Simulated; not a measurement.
AlN (rock salt) was relaxed and computed twice (plane waves, PAW), once with PBE and once with r²SCAN.

|  | run 1 | run 2 |
|---|---|---|
| cell | a = b = c = 4.071 Å, α = β = γ = 90.00° | a = 4.0376 Å, b = 4.0376 Å, c = 4.0376 Å, α = 90.00°, β = 90.00°, γ = 90.00° |
| gap (eV) | 4.44 | 5.52 |
| ΔH_f (eV/atom) | -1.19 | -1.46 |
| B₀ by P(V) fit (GPa) | 251 | 276 |
| electron conductivity mass (mₑ) | 0.39 | 0.39 |

Q: Which run used which functional?

A: Run 1 is PBE, run 2 is r²SCAN.

Not the usual ambient phase: AlN, rock salt. All cells were relaxed under the symmetry of their starts (and spin orders); stability against distortions was not tested throughout.

Potentials: the later of the program's two PAW sets.

The program is a plane-wave DFT code.

Formation energies count from the lowest solids of the elements computed at the same level, not from gases.
